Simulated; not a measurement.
Given:

TiS2 (CdI2 type)

```yaml
crystal:
  lattice:
    - [6.72118, 0.00000, 0.00000]
    - [-1.68029, 2.91036, 0.00000]
    - [0.00000, 0.00000, 5.52244]
  atoms:
    - { symbol: Ti, position: [0.00000, 0.00000, 0.00000] }
    - { symbol: Ti, position: [0.50000, 0.00000, 0.00000] }
    - { symbol: S, position: [0.16667, 0.66667, 0.25857] }
    - { symbol: S, position: [0.66667, 0.66667, 0.25857] }
    - { symbol: S, position: [0.33333, 0.33333, 0.74143] }
    - { symbol: S, position: [0.83333, 0.33333, 0.74143] }
```

In this cell atom 4 (S, nearest neighbour Ti at 2.409 Å; its periodic images, 3.4 Å or more away, move with it) is moved by s towards the nearest neighbour, unit vector (-0.697, 0.403, -0.593); all other atoms and the cell stay fixed.

Level of theory: PBE-D3(BJ) (plane waves to 420 eV, PAW, scalar-relativistic). k mesh 13×13×7 (Γ-centred), Fermi-Dirac smearing 0.05 eV. E stands for the smeared free energy. With partly filled bands, energies and forces of such displacements shift with the k mesh and the smearing. At this level the bands of TiS2 touch or barely overlap. TiS2 is run without spin polarisation. TiS2 was relaxed with its symmetry unable to fall. ΔE is measured from the undisplaced structure.

The scan covers s from -0.240 to 0.240 Å in 11 points.

### Question
Is this a single well or a double well?

### Answer
A single well with its minimum at or next to zero displacement.

### Question
Is the energy the same for displacements of ±0.240 Å, and if not, which side lies higher?

### Answer
Not even: the positive side lies higher at ±0.240 Å. With its periodic images moving along, the atom's site symmetry in this cell is m.

### Question
What force acts on the atom along the line at s = -0.240 Å?

### Answer
1.19 eV/Å.

### Question
What is the energy change at s = 0.240 Å?

### Answer
280 meV/cell.

### Question
What is the force constant k = d²E/ds² of this move at s = 0?

### Answer
7.02 eV/Å².

(For displaced atoms, the force is minus the slope of the energy, and its curvature is a force constant, which sets phonon frequencies.)
